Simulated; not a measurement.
Input:

SiSe2:
```cif
data_Se4Si2
_chemical_formula_sum 'Se4 Si2'
_space_group_name_H-M_alt 'P 1'
_space_group_IT_number 1
_cell_length_a 6.09381
_cell_length_b 6.09381
_cell_length_c 6.09381
_cell_angle_alpha 120.166
_cell_angle_beta 87.224
_cell_angle_gamma 123.088
loop_
_space_group_symop_operation_xyz
  'x, y, z'
loop_
_atom_site_label
_atom_site_type_symbol
_atom_site_fract_x
_atom_site_fract_y
_atom_site_fract_z
_atom_site_occupancy
Se1 Se 0.86758 0.78462 0.65220 1
Se2 Se 0.36758 0.71538 0.08296 1
Se3 Se 0.63242 0.28462 0.91704 1
Se4 Se 0.13242 0.21538 0.34780 1
Si1 Si 0.75000 0.75000 0.00000 1
Si2 Si 0.25000 0.25000 0.00000 1
```

This is the LDA-relaxed structure.

**Question.** All from the unnamed program at the LDA level (PAW), unless another level is named. Estimate the Bader charges.

**Answer.** Se -0.97, Si +1.93 e.

Space group Ibam. The LDA relaxation kept the symmetry of its start. A crystal of weakly bound chains computed without a dispersion correction: the cell and the soft elastic constants depend strongly on that.

Potentials: the later of the program's two PAW sets.
